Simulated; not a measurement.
An unnamed-code run. Input:

Unnamed-code input:
```yaml
crystal:
  lattice:
    - [0.0, 1.9150346643, 1.9150346643]
    - [1.9150346643, 0.0, 1.9150346643]
    - [1.9150346643, 1.9150346643, 0.0]
  atoms:
    - { symbol: Ir, position: [0.0, 0.0, 0.0] }
kpoints:
  mp_grid: { grid: [18, 18, 18] }
  band_path:
    path:
      - [[0.0, 0.0, 0.0], [0.5, 0.0, 0.5], [0.625, 0.25, 0.625]]  # Γ-X-U
      - [[0.375, 0.375, 0.75], [0.0, 0.0, 0.0], [0.5, 0.5, 0.5], [0.5, 0.25, 0.75], [0.5, 0.0, 0.5]]  # K-Γ-L-W-X
    npoints: 18
basis: { xc_grid: 2 }
hamiltonian:
  xc: pbesol
  pseudopotentials: { paw: { folder: ./paw }, kind: paw }
scf:
  n_extra_bands: 8
  convergence: { dr2_threshold: 0.0000000001 }
  occupations: { method: gaussian, width: 0.1 }
checkpoint: { write: metal.run }
output:
  forces: true
  stress: true
  eigenvalues: true
  cutoff_correction: 700 eV
  dos:
    e_range: [-15.0, 12.0]
    de: 0.05
    nscf_kmesh: { grid: [28, 28, 28] }
    projected: { site_lists: { cell: [Ir] } }
```

Output (shortened):

```
Pseudopotentials: kind: paw
Pseudopotential: Ir, paw, valence charge 17
Functional definition: PBEsol
Crystal: 1 atoms, lattice volume = 14.046 Å³
Basis set: ecut = 420 eV, 283 PW (Γ), exchange–correlation on 40×40×40 points (8 copies of the dense FFT grid, shifted against one another)
Bands: 17, of which v1, the nominal top of the filled ones, is band 9 counted from 1 (8 counted from 0)
Symmetry: 48 space group operations
Space group: Fm-3m (ITA 225), of the structure as read, at distance tolerance 2.4e-5 Å
k-points: 195 of 5832
PAW frozen core: Ir, regenerated for the run's functional, and the local potential with it
Initial density: superposition of atomic densities (chi_scale 0.1, normalization cell)
Initial wavefunctions: pseudopotential atomic-orbital guess
Eigensolver: davidson
Functional: x = pbesol(κ = 0.804, μ = 0.12345679012345678), c = pbesol(β = 0.046)
SCF iter   1: F=—  HF=-11800.553877 eV  |F-HF|=—  |Δ(HF+E_count)|=         —  Δρ=5.23e-2  dr2=2.85e-1  ethr=3.10e-3  ⟨swp⟩=5.0  Hψ=16372  notcnv=0  defer=4
all-band conjugate gradients solve this SCF's bands
preconditioner: auto → none
SCF iter   2: F=—  HF=-11800.451426 eV  |F-HF|=—  |Δ(HF+E_count)|=   1.02e-1  Δρ=1.63e-2  dr2=8.06e-3  ethr=1.68e-3  ⟨swp⟩=2.3  Hψ=6138  notcnv=0  defer=594
SCF iter   3: F=—  HF=-11800.448706 eV  |F-HF|=—  |Δ(HF+E_count)|=   2.72e-3  Δρ=7.39e-3  dr2=1.73e-3  ethr=4.74e-5  ⟨swp⟩=1.1  Hψ=2907  notcnv=0  defer=594
SCF iter   4: F=—  HF=-11800.448037 eV  |F-HF|=—  |Δ(HF+E_count)|=   6.69e-4  Δρ=1.93e-4  dr2=1.63e-6  ethr=1.02e-5  ⟨swp⟩=1.0  Hψ=2721  notcnv=0  defer=594
SCF iter   5: F=—  HF=-11800.448039 eV  |F-HF|=—  |Δ(HF+E_count)|=   2.47e-6  Δρ=3.65e-5  dr2=7.57e-8  ethr=9.58e-9  ⟨swp⟩=2.0  Hψ=4384  notcnv=0  defer=594
SCF iter   6: F=—  HF=-11800.448039 eV  |F-HF|=—  |Δ(HF+E_count)|=   2.38e-8  Δρ=3.35e-6  dr2=8.69e-10  ethr=4.45e-10  ⟨swp⟩=2.0  Hψ=4385  notcnv=0  defer=594
SCF iter   7: F=-11800.448039 eV  HF=-11800.448039 eV  |F-HF|=1.46e-11  |Δ(HF+E_count)|=  3.44e-10  Δρ=3.65e-7  dr2=1.21e-11  ethr=1.00e-12  ⟨swp⟩=8.0  Hψ=13993  notcnv=0
SCF 1 converged in 7 iterations: F = -11800.448039 eV  dr2 = 1.21e-11
NSCF: frozen V_eff on 110 k-points
NSCF: frozen V_eff on 624 k-points
SCF converged after 7 iterations
Free energy (F): -11800.448039 eV
Harris-Foulkes:  -11800.448039 eV  (|F-HF|=1.46e-11)
Internal energy: -11800.443062 eV  (E = F + TS)
E sigma→0 (E₀):  -11800.445551 eV
Entropy (-TS):   -0.004977 eV (-4.977 meV/atom)
Estimated correction to a cutoff of 700 eV: -0.001632 eV
Fermi energy:    25.901813 eV
--- Per-component energies (eV) ---
  E_band       = -82.592216
  E_kinetic    = 540.476139
  E_local      = -1091.746038  (includes V_loc(G=0)·N_el)
  E_nonlocal   = 193.045291
  E_hartree    = 407.642026
  E_xc         = -229.367967
  E_vxc        = -256.821477  (∫ρ·V_xc dr)
  E_paw        = -9129.955758  (= ΣΔE_a)
  E_vpaw       = -282.830412  (= ΣTr[D̂ρ^β])
  E_aug_tail   = 0.000361  (compensation charges beyond the density's cutoff)
  E_ewald      = -2490.802466
  E_core_change = 0.265348  (= ΣΔE_core)
  E_smearing   = -0.004977  (= −TS)
  E_closure    =  0.000000  (closes the sum)
  Σ components = -11800.448039   (vs F -11800.448039, Δ=0.00e0)
  [band-id]    e_kinetic+e_local+e_nonlocal+2·e_hartree+e_vxc+e_vpaw+e_augmentation_tail = -82.592081   (vs E_band -82.592216, Δ=1.35e-4)
--- Forces (eV/Å), atoms counted from 1 ---
  atom   1  Ir     0.00000000     0.00000000     0.00000000
  max |Σ_I F_I| component: 0.0 eV/Å
--- Stress (GPa, compression-positive) ---
       -0.000066       0.000000       0.000000
        0.000000      -0.000066       0.000000
        0.000000       0.000000      -0.000066
  P = ⅓ Tr σ = -0.0001 GPa (-0.001 kbar)
  The stress holds the Pulay correction. Without it, at fixed plane waves, as pw.x and ABINIT print it: P = -0.0767 GPa
  The stress includes an estimate of the error left by incomplete SCF convergence (largest component -0.0007 GPa).
--- Band table (eV; the first three rows and the last of 195) ---
  k-point 0: bands = ["-67.1165", "-23.4944", "-23.4944", "-23.4944", "14.5999", "21.9156", "21.9156", "21.9156", "24.6649", "24.6649", "39.4152", "44.9497", "44.9497", "44.9497", "50.4191", "59.7831", "59.7831"]
  k-point 1: bands = ["-67.1144", "-23.5199", "-23.4979", "-23.4979", "14.7395", "21.8395", "21.9763", "21.9763", "24.6242", "24.6242", "39.6582", "44.2959", "45.1825", "45.1825", "51.2247", "58.0981", "58.9735"]
  k-point 2: bands = ["-67.1085", "-23.5931", "-23.5079", "-23.5079", "15.1436", "21.6445", "22.1353", "22.1353", "24.5352", "24.5352", "40.3265", "42.9657", "45.8620", "45.8620", "52.6927", "55.7803", "57.0774"]
  k-point 194: bands = ["-67.0258", "-24.0721", "-23.9912", "-23.8036", "19.4293", "20.4009", "21.4708", "24.1330", "27.3833", "34.0486", "34.2276", "35.5083", "39.2059", "50.3646", "51.0338", "53.3515", "59.2030"]
  band table: 17 of 17 bands, residual norms ≤ 1.0e-3 eV
```

Cost: very roughly 6 core-seconds on shared cores.

The PBEsol relaxation kept the symmetry of its start. The run is not spin-polarised. Spin–orbit coupling is left out wherever it is not named.

Potentials: the earlier of the program's two PAW sets. The files were generated under PBE; for other functionals the program regenerates the frozen cores, and for LDA and PBEsol the local potential too.

The unnamed code is a plane-wave DFT program.
